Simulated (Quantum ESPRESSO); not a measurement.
```yaml
crystal:
  lattice:
    - [4.71166, 0.00000, 0.00000]
    - [0.00000, 4.71166, 0.00000]
    - [0.00000, 0.00000, 4.71166]
  atoms:
    - { symbol: Ca, position: [0.50000, 0.00000, 0.50000] }
    - { symbol: Ca, position: [0.00000, 0.50000, 0.50000] }
    - { symbol: Ca, position: [0.50000, 0.50000, 0.00000] }
    - { symbol: P, position: [0.00000, 0.00000, 0.00000] }
    - { symbol: N, position: [0.50000, 0.50000, 0.50000] }
```
The cell comes from the Materials Project (a computed structure). It is Ca3PN in Pm-3m; whether this form has been observed was not checked. Stability against distortions was not tested.

A lattice sum over point charges, one formal value an element (Ca +2, P -3, N -3), with no Sternheimer factor, costs far less than a self-consistent run. Taken along the main axis of each site's self-consistent tensor, it gives:

| site | V along that axis, point charges (a.u.) |
|---|---|
| Ca (atoms 1, 2, 3) | -0.066 |

**Question.** How do the values of a PBE PAW density (pw.x of a modified build of Quantum ESPRESSO, JTH datasets) with the all-electron reconstruction of Petrilli and co-workers compare?

**Answer.** 
| site | Vzz, PAW (a.u.) | PAW over point charges |
|---|---|---|
| Ca | -1.142 | 17 |
  Cores are frozen. Ca had no test against all-electron runs.
